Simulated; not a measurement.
Input file for the unnamed code:

Unnamed-code input:
```yaml
crystal:
  lattice:
    - [10.6365232564, 0.0, 0.0]
    - [0.0, 3.8229466971, 0.0]
    - [0.0, 0.0, 4.2337956503]
  atoms:
    - { symbol: Ge, position: [0.1185125455, 0.25, 0.1065992215] }
    - { symbol: Ge, position: [0.8814874545, 0.75, 0.8934007785] }
    - { symbol: Ge, position: [0.3814874545, 0.75, 0.6065992215] }
    - { symbol: Ge, position: [0.6185125455, 0.25, 0.3934007785] }
    - { symbol: Se, position: [0.8551079315, 0.25, 0.4957904631] }
    - { symbol: Se, position: [0.1448920685, 0.75, 0.5042095369] }
    - { symbol: Se, position: [0.6448920685, 0.75, 0.9957904631] }
    - { symbol: Se, position: [0.3551079315, 0.25, 0.0042095369] }
kpoints:
  mp_grid: { grid: [3, 7, 7] }
basis: { xc_grid: 2 }
hamiltonian:
  xc: lda
  pseudopotentials: { paw: { folder: ./paw }, kind: paw }
scf:
  occupations: { method: gaussian, width: 0.01 }
relax:
  f_tol: 0.002
  max_steps: 60
  cell: { stress_tol: 0.008 }
output: { eigenvalues: true }
```

Output (shortened):

```
Relaxation: its limit of steps is 60 (relax.max_steps)
Pseudopotentials: kind: paw
Pseudopotential: Ge, paw, valence charge 14
Pseudopotential: Se, paw, valence charge 16
Functional definition: SPW92
Crystal: 8 atoms, lattice volume = 172.158 Å³
Basis set: ecut = 420 eV, 3365 PW (Γ), exchange–correlation on 144×54×60 points (8 copies of the dense FFT grid, shifted against one another)
Bands: 72, of which v1, the nominal top of the filled ones, is band 60 counted from 1 (59 counted from 0)
Symmetry: 8 space group operations
Space group: Pnma (ITA 62), of the structure as read, at distance tolerance 5.6e-5 Å
k-points: 32 of 147
PAW frozen core: Ge, regenerated for the run's functional, and the local potential with it
PAW frozen core: Se, regenerated for the run's functional, and the local potential with it
Initial density: superposition of atomic densities (chi_scale 0.1, normalization cell, long waves kept (reshape's long-wave potential 0.02 eV rms))
Initial wavefunctions: pseudopotential atomic-orbital guess
Eigensolver: davidson
Functional: x = slater, c = lda
all-band conjugate gradients solve this SCF's bands
SCF 1 converged in 9 iterations: F = -38397.742682 eV  dr2 = 1.88e-9
relax step   1: F+E_penalty+E_count = -38397.74268176 eV  Δ(F+E_penalty+E_count) = +0.000e0 eV  max|allowed force component| = 2.891e-2 eV/Å  Δτ_max = 0.0000 Å  P = -0.120 GPa  Ω = 172.158 Å³  (9 SCF iters, dr2 threshold 1.00e-7 eV, accepted)
density extrapolation: transplant  |δρ|_rms = 2.632e-2 e/Å³  SAD shift = 2.701e-1 e/Å³
Crystal: 8 atoms, lattice volume = 169.644 Å³
Basis set: ecut = 420 eV, 3313 PW (Γ), exchange–correlation on 144×54×60 points (8 copies of the dense FFT grid, shifted against one another)
Initial density: handed on by an earlier stage of this run
Initial wavefunctions: those handed on with the density
SCF 2 converged in 6 iterations: F = -38397.741369 eV  dr2 = 1.68e-8
relax step   2: F+E_penalty+E_count = -38397.74136894 eV  Δ(F+E_penalty+E_count) = +1.313e-3 eV  max|allowed force component| = 2.099e-2 eV/Å  Δτ_max = 0.0343 Å  P = +0.375 GPa  Ω = 169.644 Å³  energy of the carried Pulay correction = +4.746e-4 eV  (6 SCF …
density extrapolation: transplant  |δρ|_rms = 2.635e-2 e/Å³  SAD shift = 1.674e-1 e/Å³
Crystal: 8 atoms, lattice volume = 171.156 Å³
Basis set: ecut = 420 eV, 3353 PW (Γ), exchange–correlation on 144×54×60 points (8 copies of the dense FFT grid, shifted against one another)
SCF 3 converged in 10 iterations: F = -38397.744380 eV  dr2 = 2.54e-13
relax step   3: F+E_penalty+E_count = -38397.74438043 eV  Δ(F+E_penalty+E_count) = -1.699e-3 eV  max|allowed force component| = 1.268e-2 eV/Å  Δτ_max = 0.0137 Å  P = +0.057 GPa  Ω = 171.156 Å³  energy of the carried Pulay correction = +1.883e-4 eV  (10 SCF iters, accepted)
density extrapolation: transplant  |δρ|_rms = 2.632e-2 e/Å³  SAD shift = 1.198e-1 e/Å³
Crystal: 8 atoms, lattice volume = 171.522 Å³
SCF 4 converged in 6 iterations: F = -38397.743642 eV  dr2 = 8.87e-9
relax step   4: F+E_penalty+E_count = -38397.74364164 eV  Δ(F+E_penalty+E_count) = +7.388e-4 eV  max|allowed force component| = 2.882e-2 eV/Å  Δτ_max = 0.0183 Å  P = -0.262 GPa  Ω = 171.522 Å³  energy of the carried Pulay correction = +1.194e-4 eV  (6 SCF …
density extrapolation: transplant  |δρ|_rms = 2.613e-2 e/Å³  SAD shift = 1.155e-1 e/Å³
Crystal: 8 atoms, lattice volume = 171.160 Å³
SCF 5 converged in 10 iterations: F = -38397.744766 eV  dr2 = 5.49e-14
relax step   5: F+E_penalty+E_count = -38397.74476595 eV  Δ(F+E_penalty+E_count) = -3.855e-4 eV  max|allowed force component| = 8.562e-3 eV/Å  Δτ_max = 0.0048 Å  P = -0.028 GPa  Ω = 171.160 Å³  energy of the carried Pulay correction = +1.877e-4 eV  (10 SCF iters, accepted)
density extrapolation: transplant  |δρ|_rms = 2.623e-2 e/Å³  SAD shift = 4.416e-2 e/Å³
Crystal: 8 atoms, lattice volume = 171.116 Å³
Basis set: ecut = 420 eV, 3345 PW (Γ), exchange–correlation on 144×54×60 points (8 copies of the dense FFT grid, shifted against one another)
SCF 6 converged in 6 iterations: F = -38397.744933 eV  dr2 = 6.87e-10
relax step   6: F+E_penalty+E_count = -38397.74493307 eV  Δ(F+E_penalty+E_count) = -1.671e-4 eV  max|allowed force component| = 2.612e-3 eV/Å  Δτ_max = 0.0071 Å  P = +0.006 GPa  Ω = 171.116 Å³  energy of the carried Pulay correction = +1.959e-4 eV  (6 SCF …
density extrapolation: transplant  |δρ|_rms = 2.622e-2 e/Å³  SAD shift = 3.848e-2 e/Å³
Crystal: 8 atoms, lattice volume = 171.174 Å³
SCF 7 converged in 6 iterations: F = -38397.744900 eV  dr2 = 4.65e-10
relax step   7: F+E_penalty+E_count = -38397.74490000 eV  Δ(F+E_penalty+E_count) = +3.307e-5 eV  max|allowed force component| = 7.505e-3 eV/Å  Δτ_max = 0.0043 Å  P = -0.018 GPa  Ω = 171.174 Å³  energy of the carried Pulay correction = +1.850e-4 eV  (6 SCF …
density extrapolation: transplant  |δρ|_rms = 2.621e-2 e/Å³  SAD shift = 2.880e-2 e/Å³
Crystal: 8 atoms, lattice volume = 171.132 Å³
SCF 8 converged in 9 iterations: F = -38397.744949 eV  dr2 = 1.00e-13
relax step   8: F+E_penalty+E_count = -38397.74494935 eV  Δ(F+E_penalty+E_count) = -1.629e-5 eV  max|allowed force component| = 7.112e-4 eV/Å  Δτ_max = 0.0021 Å  P = +0.002 GPa  Ω = 171.132 Å³  energy of the carried Pulay correction = +1.928e-4 eV  (9 SCF iters, accepted)
Crystal: 8 atoms, lattice volume = 171.132 Å³
Initial wavefunctions: pseudopotential atomic-orbital guess (no wavefunctions were taken with the density)
SCF 9 converged in 10 iterations: F = -38397.744775 eV  dr2 = 3.28e-18
relax step   9: F+E_penalty+E_count = -38397.74477513 eV  Δ(F+E_penalty+E_count) = +1.742e-4 eV  max|allowed force component| = 7.310e-4 eV/Å  Δτ_max = 0.0000 Å  P = +0.001 GPa  Ω = 171.132 Å³  stress off target by 2.16e-3 GPa  SCF on the basis re-selected at …
SCF converged after 10 iterations
Stability not checked: this state was not tested for a lower state beside it, because too few of the mixer's solves of this state at the end of the SCF gave a …
Free energy (F): -38397.744775 eV
Harris-Foulkes:  -38397.744775 eV  (|F-HF|=7.28e-12)
Internal energy: -38397.744775 eV  (E = F + TS)
E sigma→0 (E₀):  -38397.744775 eV
Fermi energy:    9.322646 eV
--- Per-component energies (eV) ---
  E_band       = -2044.142473
  E_kinetic    = 815.364546
  E_local      = -18165.021580  (includes V_loc(G=0)·N_el)
  E_nonlocal   = -536.627852
  E_hartree    = 9193.181197
  E_xc         = -628.682195
  E_vxc        = -628.846137  (∫ρ·V_xc dr)
  E_paw        = -15897.116826  (= ΣΔE_a)
  E_vpaw       = -1915.372369  (= ΣTr[D̂ρ^β])
  E_aug_tail   = -0.001475  (compensation charges beyond the density's cutoff)
  E_ewald      = -13195.343336
  E_core_change = 16.502746  (= ΣΔE_core)
  E_smearing   =  0.000000  (= −TS)
  E_closure    = 0.000000  (closes the sum)
  Σ components = -38397.744775   (vs F -38397.744775, Δ=0.00e0)
--- Forces (eV/Å), atoms counted from 1 ---
  atom   1  Ge     0.00023012     0.00000000    -0.00073099
  atom   2  Ge    -0.00023012     0.00000000     0.00073099
  atom   3  Ge    -0.00023012     0.00000000    -0.00073099
  atom   4  Ge     0.00023012     0.00000000     0.00073099
  atom   5  Se     0.00051423     0.00000000    -0.00046642
  atom   6  Se    -0.00051423     0.00000000     0.00046642
  atom   7  Se    -0.00051423     0.00000000    -0.00046642
  atom   8  Se     0.00051423     0.00000000     0.00046642
  max |Σ_I F_I| component: 0.0 eV/Å
--- Stress (GPa, compression-positive) ---
        0.000436       0.000000       0.000000
        0.000000       0.002160       0.000000
        0.000000       0.000000       0.001714
  P = ⅓ Tr σ = 0.0014 GPa (0.014 kbar)
  The stress holds the Pulay correction. Without it, at fixed plane waves, as pw.x and ABINIT print it: P = -0.0286 GPa
  The stress includes an estimate of the error left by incomplete SCF convergence (largest component  0.0000 GPa; it does not cover the PAW one-centre terms).
--- Band table (eV; the first three rows and the last of 32) ---
  k-point 0: bands = ["-38.7375", "-38.7374", "-38.7373", "-38.7371", "-38.7358", "-38.7356", "-38.7353", "-38.7352", "-38.7063", "-38.7060", "-38.7059", "-38.7056", "-38.7055", "-38.7053", "-38.7052", "-38.7049", "-38.6952", "-38.6950", "-38.6945", …
  k-point 1: bands = ["-38.7375", "-38.7374", "-38.7373", "-38.7372", "-38.7357", "-38.7356", "-38.7354", "-38.7352", "-38.7063", "-38.7059", "-38.7059", "-38.7056", "-38.7055", "-38.7053", "-38.7052", "-38.7049", "-38.6952", "-38.6950", "-38.6946", …
  k-point 2: bands = ["-38.7375", "-38.7374", "-38.7373", "-38.7372", "-38.7357", "-38.7355", "-38.7354", "-38.7353", "-38.7062", "-38.7059", "-38.7058", "-38.7056", "-38.7055", "-38.7054", "-38.7051", "-38.7049", "-38.6951", "-38.6949", "-38.6947", …
  k-point 31: bands = ["-38.7375", "-38.7375", "-38.7375", "-38.7375", "-38.7351", "-38.7350", "-38.7350", "-38.7350", "-38.7060", "-38.7060", "-38.7059", "-38.7059", "-38.7053", "-38.7053", "-38.7052", "-38.7052", "-38.6947", "-38.6947", "-38.6946", …
  band table: 72 of 72 bands, residual norms ≤ 1.0e-3 eV
--- Relaxed structure (8 steps of the walk, 5 accepted, 1 SCFs on fresh bases) ---
  F+E_penalty+E_count = -38397.74477513 eV   max|allowed force component| = 7.310e-4 eV/Å   (the final SCF, on the basis selected at the relaxed cell)
to start a new deck from the relaxed geometry:
  cell:  # Å, volume = 171.1323 Å³
    - [10.628325785538756, 0.0, 0.0]
    - [0.0, 3.831878458888855, 0.0]
    - [0.0, 0.0, 4.201992710532268]
  atoms:
    - { symbol: Ge, position: [0.11938064503114033, 0.25000000000000006, 0.10558078205604121] }
    - { symbol: Ge, position: [0.8806193549688596, 0.7500000000000001, 0.8944192179439587] }
    - { symbol: Ge, position: [0.3806193549688597, 0.7500000000000001, 0.6055807820560414] }
    - { symbol: Ge, position: [0.6193806450311403, 0.25000000000000006, 0.39441921794395884] }
    - { symbol: Se, position: [0.8563412766995697, 0.25000000000000006, 0.4919945773511429] }
    - { symbol: Se, position: [0.14365872330043014, 0.7500000000000001, 0.5080054226488573] }
    - { symbol: Se, position: [0.6436587233004301, 0.7500000000000001, 0.9919945773511427] }
    - { symbol: Se, position: [0.35634127669956983, 0.25000000000000006, 0.008005422648857268] }
```

Cost: around 4 core-minutes (rough) on shared cores.

The LDA relaxation kept the symmetry of its start. A crystal of weakly bound layers computed without a dispersion correction: the cell and the soft elastic constants depend strongly on that. Spin–orbit coupling is left out wherever it is not named.

Potentials: the earlier of the program's two PAW sets. The files were generated under PBE; for other functionals the program regenerates the frozen cores, and for LDA and PBEsol the local potential too.

The unnamed code is a plane-wave DFT program.
